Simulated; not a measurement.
Input file for the program:

Input:
```yaml
crystal:
  lattice:
    - [-3.3137375765, 3.3137375765, 6.0115744278]
    - [3.3137375765, -3.3137375765, 6.0115744278]
    - [3.3137375765, 3.3137375765, -6.0115744278]
  atoms:
    - { symbol: Ta, position: [0.0070945093, 0.1851986336, 0.5] }
    - { symbol: Ta, position: [0.9929054907, 0.8148013664, 0.5] }
    - { symbol: Ta, position: [0.1851986336, 0.6851986336, 0.1781041243] }
    - { symbol: Ta, position: [0.8148013664, 0.3148013664, 0.8218958757] }
    - { symbol: Ta, position: [0.6851986336, 0.5070945093, 0.5] }
    - { symbol: Ta, position: [0.3148013664, 0.4929054907, 0.5] }
    - { symbol: Ta, position: [0.5070945093, 0.0070945093, 0.8218958757] }
    - { symbol: Ta, position: [0.4929054907, 0.9929054907, 0.1781041243] }
    - { symbol: Ta, position: [0.5, 0.5, 0.0] }
    - { symbol: Ta, position: [0.0, 0.0, 0.0] }
    - { symbol: Ge, position: [0.1358864469, 0.6358864469, 0.7717728939] }
    - { symbol: Ge, position: [0.8641135531, 0.3641135531, 0.2282271061] }
    - { symbol: Ge, position: [0.6358864469, 0.8641135531, 0.5] }
    - { symbol: Ge, position: [0.3641135531, 0.1358864469, 0.5] }
    - { symbol: Ge, position: [0.75, 0.75, 0.0] }
    - { symbol: Ge, position: [0.25, 0.25, 0.0] }
kpoints:
  mp_grid: { grid: [9, 9, 9] }
  band_path:
    path:
      - [[0.0, 0.0, 0.0], [0.0, 0.0, 0.5], [0.25, 0.25, 0.25], [0.0, 0.5, 0.0], [0.0, 0.0, 0.0], [0.5, 0.5, -0.5], [0.3259625923, 0.6740374077, -0.3259625923]]  # Γ-X-P-N-Γ-M-S
      - [[-0.3259625923, 0.3259625923, 0.3259625923], [0.0, 0.0, 0.0]]  # S_0-Γ
      - [[0.0, 0.0, 0.5], [-0.1519251846, 0.1519251846, 0.5]]  # X-R
      - [[0.5, 0.5, -0.1519251846], [0.5, 0.5, -0.5]]  # G-M
    npoints: 7
hamiltonian:
  xc: r2scan
  pseudopotentials: { kind: paw }
scf:
  n_extra_bands: 32
  convergence: { dr2_threshold: 0.0000000001 }
  occupations: { method: gaussian, width: 0.05 }
checkpoint: { write: metal.run }
output:
  forces: true
  stress: true
  eigenvalues: true
  cutoff_correction: 700 eV
  dos:
    e_range: [-15.0, 12.0]
    de: 0.05
    nscf_kmesh: { grid: [13, 13, 13] }
    projected: { site_lists: { cell: [Ge, Ta] } }
```

Output (shortened):

```
Pseudopotential: Ta, paw, valence charge 13
Pseudopotential: Ge, paw, valence charge 14
Functional definition: r2SCAN
Crystal: 16 atoms, lattice volume = 264.049 Å³
Basis set: ecut = 500 eV, 6637 PW (Γ), exchange–correlation on 240×240×240 points (64 copies of the dense FFT grid, shifted against one another)
Bands: 139, of which v1, the nominal top of the filled ones, is band 107 counted from 1 (106 counted from 0)
Symmetry: 16 space group operations
Space group: I4/mcm (ITA 140), of the structure as read, at distance tolerance 6.4e-5 Å
k-points: 75 of 729
SCF iter   1: F=—  HF=-125267.076030 eV  |F-HF|=—  |Δ(HF+E_count)|=         —  Δρ=6.83e-3  dr2=1.07e-1  dr2_τ=2.19e-1  ethr=1.77e-3  ⟨swp⟩=5.7  Hψ=40372  notcnv=0  defer=762
preconditioner: auto → Kerker (q_TF=auto, 2.634 Å⁻¹)
SCF iter   2: F=—  HF=-125267.316216 eV  |F-HF|=—  |Δ(HF+E_count)|=   2.40e-1  Δρ=3.83e-3  dr2=2.49e-2  dr2_τ=3.43e-3  ethr=4.99e-5  ⟨swp⟩=2.0  Hψ=18066  notcnv=0  defer=1848
SCF iter   3: F=—  HF=-125267.322779 eV  |F-HF|=—  |Δ(HF+E_count)|=   6.56e-3  Δρ=1.93e-3  dr2=8.61e-3  dr2_τ=5.96e-4  ethr=1.16e-5  ⟨swp⟩=1.2  Hψ=8640  notcnv=0  defer=1848
SCF iter   4: F=—  HF=-125267.324245 eV  |F-HF|=—  |Δ(HF+E_count)|=   1.47e-3  Δρ=2.64e-4  dr2=2.10e-4  dr2_τ=2.11e-5  ethr=4.02e-6  ⟨swp⟩=2.0  Hψ=11375  notcnv=0  defer=1848
SCF iter   5: F=—  HF=-125267.324274 eV  |F-HF|=—  |Δ(HF+E_count)|=   2.87e-5  Δρ=6.90e-5  dr2=2.08e-5  dr2_τ=2.79e-6  ethr=9.82e-8  ⟨swp⟩=2.0  Hψ=13628  notcnv=0  defer=1848
SCF iter   6: F=—  HF=-125267.324279 eV  |F-HF|=—  |Δ(HF+E_count)|=   5.25e-6  Δρ=2.64e-5  dr2=3.89e-6  dr2_τ=2.95e-7  ethr=9.74e-9  ⟨swp⟩=2.0  Hψ=13630  notcnv=0  defer=1848
SCF iter   7: F=—  HF=-125267.324145 eV  |F-HF|=—  |Δ(HF+E_count)|=   1.34e-4  Δρ=1.03e-5  dr2=3.65e-7  dr2_τ=3.12e-8  ethr=1.82e-9  ⟨swp⟩=2.0  Hψ=13623  notcnv=0  defer=1848
SCF iter   8: F=—  HF=-125267.324145 eV  |F-HF|=—  |Δ(HF+E_count)|=   5.08e-8  Δρ=3.59e-6  dr2=5.59e-8  dr2_τ=5.20e-9  ethr=1.70e-10  ⟨swp⟩=2.0  Hψ=13625  notcnv=0  defer=1848
SCF iter  11: F=-125267.324145 eV  HF=-125267.324145 eV  |F-HF|=0.00e0  |Δ(HF+E_count)|=  8.73e-11  Δρ=8.52e-8  dr2=1.49e-11  dr2_τ=6.88e-12  ethr=1.00e-12  ⟨swp⟩=10.3  Hψ=47527  notcnv=0
SCF 1 converged in 11 iterations: F = -125267.324145 eV  dr2 = 1.49e-11
NSCF: frozen V_eff on 67 k-points
NSCF: frozen V_eff on 196 k-points
SCF converged after 11 iterations
Free energy (F): -125267.324145 eV
Harris-Foulkes:  -125267.324145 eV  (|F-HF|=0.00e0)
Internal energy: -125267.317066 eV  (E = F + TS)
E sigma→0 (E₀):  -125267.320605 eV
Entropy (-TS):   -0.007079 eV (-0.442 meV/atom)
Estimated correction to a cutoff of 700 eV: -0.038668 eV
Fermi energy:    18.445025 eV
--- Per-component energies (eV) ---
  E_band       = -1482.436494
  E_kinetic    = 4357.171080
  E_local      = -17656.677397  (includes V_loc(G=0)·N_el)
  E_nonlocal   = 2674.051787
  E_hartree    = 7414.519858
  E_xc         = -2472.621643
  E_vxc        = -2647.433997  (∫ρ·V_xc dr)
  E_paw        = -96442.603673  (= ΣΔE_a)
  E_vpaw       = -3173.862224  (= ΣTr[D̂ρ^β])
  E_aug_tail   = 0.000888  (compensation charges beyond the density's cutoff)
  E_vtau       = 135.273291  (kinetic-family band-sum trace: ∫τ·v_τ [+ j·A + Jᵃ·Aᵃ] dr)
  E_ewald      = -23127.080569
  E_core_change = -14.077397  (= ΣΔE_core)
  E_smearing   = -0.007079  (= −TS)
  E_closure    =  0.000000  (closes the sum)
  Σ components = -125267.324145   (vs F -125267.324145, Δ=0.00e0)
  [band-id]    e_kinetic+e_local+e_nonlocal+2·e_hartree+e_vxc+e_vpaw+e_augmentation_tail+e_vtau = -1482.436856   (vs E_band -1482.436494, Δ=-3.62e-4)
--- Forces (eV/Å), atoms counted from 1 ---
  atom   1  Ta     0.00004522    -0.00004522     0.00000558
  atom   2  Ta    -0.00004522     0.00004522    -0.00000558
  atom   3  Ta     0.00004522     0.00004522     0.00000558
  atom   4  Ta    -0.00004522    -0.00004522    -0.00000558
  atom   5  Ta    -0.00004522     0.00004522     0.00000558
  atom   6  Ta     0.00004522    -0.00004522    -0.00000558
  atom   7  Ta    -0.00004522    -0.00004522     0.00000558
  atom   8  Ta     0.00004522     0.00004522    -0.00000558
  atom   9  Ta     0.00000000     0.00000000     0.00000000
  atom  10  Ta     0.00000000     0.00000000     0.00000000
  atom  11  Ge     0.00087721     0.00087721     0.00000000
  atom  12  Ge    -0.00087721    -0.00087721     0.00000000
  atom  13  Ge    -0.00087721     0.00087721     0.00000000
  atom  14  Ge     0.00087721    -0.00087721     0.00000000
  atom  15  Ge     0.00000000     0.00000000     0.00000000
  atom  16  Ge     0.00000000     0.00000000     0.00000000
  max |Σ_I F_I| component: 1.14e-17 eV/Å
--- Stress (GPa, compression-positive) ---
       -0.008270       0.000000       0.000000
        0.000000      -0.008270       0.000000
        0.000000       0.000000      -0.006050
  P = ⅓ Tr σ = -0.0075 GPa (-0.075 kbar)
--- Band table (eV; the first three rows and the last of 75) ---
  k-point 0: bands = ["-51.7463", "-51.7225", "-51.7189", "-51.7189", "-51.7088", "-51.7000", "-51.6912", "-51.6912", "-51.4075", "-51.4063", "-17.9205", "-17.8909", "-17.8367", "-17.8149", "-17.8149", "-17.7955", "-17.7854", "-17.7854", "-17.6990", …
  k-point 1: bands = ["-51.7453", "-51.7224", "-51.7223", "-51.7189", "-51.7062", "-51.6991", "-51.6923", "-51.6913", "-51.4074", "-51.4064", "-17.9152", "-17.8940", "-17.8305", "-17.8123", "-17.8089", "-17.8004", "-17.7832", "-17.7790", "-17.7127", …
  k-point 2: bands = ["-51.7424", "-51.7278", "-51.7220", "-51.7189", "-51.7036", "-51.6962", "-51.6953", "-51.6915", "-51.4072", "-51.4066", "-17.9076", "-17.8868", "-17.8395", "-17.8158", "-17.7927", "-17.7819", "-17.7741", "-17.7700", "-17.7232", …
  k-point 74: bands = ["-51.7437", "-51.7217", "-51.7216", "-51.7199", "-51.7080", "-51.7019", "-51.6906", "-51.6906", "-51.4075", "-51.4062", "-17.8962", "-17.8601", "-17.8550", "-17.8485", "-17.8101", "-17.7609", "-17.7490", "-17.7358", "-17.7038", …
```

Cost: very roughly 25 core-minutes on shared cores.

The workflow started from a Materials Project entry (that database holds measured and hypothetical structures alike); the Crystallography Open Database copy checked does not list it. Its standing as an ambient phase is unchecked. Symmetry was held in the r²SCAN relaxation; whether a distortion lowers the energy is not shown. No spin polarisation was allowed. Spin–orbit coupling is left out wherever it is not named.

Potentials: the later of the program's two PAW sets.

The program is a plane-wave DFT code.
